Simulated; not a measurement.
# Is this Ag3As stable against decomposition?

Theory: DFT PBE, scalar-relativistic, plane waves, PAW. Settings: cutoff 420 eV, Γ-centred meshes spaced at most about 0.3 Å⁻¹, and about 0.25 Å⁻¹ or finer for metals (2π included), Gaussian smearing. No spin polarisation.

Formation energies are uncorrected and refer to the elements' standard structures at the same level.

All energies are static (0 K, no zero-point motion). The reference form of As is held partly by dispersion forces, which this level lacks.

The only competitors are the elements: no database compound of this system was among the rivals.

The candidate was reached from: random cell.

```
CELL_PARAMETERS angstrom
-2.73416 2.73416 2.73416
2.73416 -2.73416 2.73416
2.73416 2.73416 -2.73416
ATOMIC_POSITIONS crystal
Ag 0.00000 0.50000 0.50000
Ag 0.50000 0.00000 0.50000
Ag 0.50000 0.50000 0.00000
As 0.00000 0.00000 0.00000
```

Q: Where does it stand against these competitors?

A: Not stable. Its formation energy is 0.250 eV/atom. The lowest competing mixture at this composition is this:

| phase | space group | source | share of atoms | ΔE_f (eV/atom) |
| --- | --- | --- | --- | --- |
| Ag | - | element | 0.7500 | -0.0048 |
| As | - | element | 0.2500 | -0.0005 |

The lowest database cells of Ag (-0.0048) and As (-0.0005) lie slightly below the reference, hence the non-zero entries.

The mixture lies at -0.004 eV/atom, and the candidate lies 0.25 eV/atom above it. The candidate matches no cell in the subsets of the Crystallography Open Database and the Materials Project at hand. The margin is far too high for a likely synthesis.
